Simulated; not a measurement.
InSe, one structure, two calculations

Cell: a COD entry whose atoms were relaxed with PBE, the cell held.

Space group P6_3/mmc (No. 194); a = 4.0500, c = 16.9300 Å, γ = 120.00°.

| site | Wyckoff | site symmetry | x | y | z |
| --- | --- | --- | --- | --- | --- |
| In | 4f | 3m. | 0.3333 | 0.6667 | 0.1673 |
| Se | 4f | 3m. | 0.3333 | 0.6667 | 0.5918 |

One atom of each set is listed.

First run. All values are calculated (DFT, PBE, plane waves and PAW, scalar-relativistic, 420 eV cutoff, Γ-centred 13×13×3 k-points, Fermi–Dirac smearing 0.05 eV), not measured.

```tsv
site	V_zz (10²¹ V/m²)	η
In	-10.80	0.00
Se	-7.06	0.00
```

Second run. The same atoms and settings, except that the functional is r2SCAN and the cutoff is 500 eV.

Task: What does the second run give?

Result: 

```json
{"site": "In", "V_zz": "-11.76", "η": "0.00", "change of V_zz": "-0.96"}
{"site": "Se", "V_zz": "-6.94", "η": "0.00", "change of V_zz": "+0.12"}
```

The largest change of V_zz is on In, from -10.80 to -11.76. In per cent, |V_zz| changes by +9 on In, -2 on Se (all sites that start above 0.5).

Without spin–orbit coupling (the program notes it for In) the gradients can shift by some per cent, and by up to a factor of two, as the program warns.
For the first run: With a gap of 0.4 eV under a smearing of 0.05 eV the band edges are partly filled, so small gradients can hang on the smearing and the k-mesh.

Cost: of two timed runs behind this (inputs of 8 atoms), the shorter needed 50 s of wall time and the longer 79 s, on one thread of Intel Xeon 6975P-C (Granite Rapids). Launch command: `dft run input.yaml --threads 1 --pin off --max-ram 3072MiB --backend cpu --events-out ev --progress --plain --runs-dir out`. The hosts were shared with other jobs. The program was a development build.
